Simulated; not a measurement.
A starting guess for MoC:

```
CELL_PARAMETERS angstrom
      4.19070     0.00000     0.00000
      0.00000     4.19070     0.00000
      0.00000     0.00000     4.19070
ATOMIC_POSITIONS crystal
  Mo 0.00000 0.50000 0.50000
  Mo 0.50000 0.00000 0.50000
  Mo 0.50000 0.50000 0.00000
  C  0.50000 0.00000 0.00000
  C  0.00000 0.50000 0.00000
  C  0.00000 0.00000 0.50000
```

**Question.** What pressure does r²SCAN (plane waves, PAW) find here?

**Answer.** 1.4 GPa.

**Question.** Cell and atoms are relaxed under the start's symmetry. What changes?

**Answer.** The volume grows by 0.5 % and the energy changes by 0 meV/atom; space group Pm-3m. Structure at the end of this first relaxation, on a coarse k-mesh:
```
CELL_PARAMETERS angstrom
      4.19789     0.00000     0.00000
      0.00000     4.19789     0.00000
      0.00000     0.00000     4.19789
ATOMIC_POSITIONS crystal
  Mo 0.00000 0.50000 0.50000
  Mo 0.50000 0.00000 0.50000
  Mo 0.50000 0.50000 0.00000
  C  0.50000 0.00000 0.00000
  C  0.00000 0.50000 0.00000
  C  0.00000 0.00000 0.50000
```

The start of the workflow was typed in or built on a structure type; neither database checked (COD, Materials Project) lists it. Whether it is the stable phase at ambient conditions was not checked. The cell was relaxed with r²SCAN under the symmetry of its start; its stability against distortions is not shown here. The run is not spin-polarised. Its formation energy is positive at this level, so the cell may be metastable or incomplete.

Potentials: the earlier of the program's two PAW sets. The files were generated under PBE; for other functionals the program regenerates the frozen cores, and for LDA and PBEsol the local potential too.
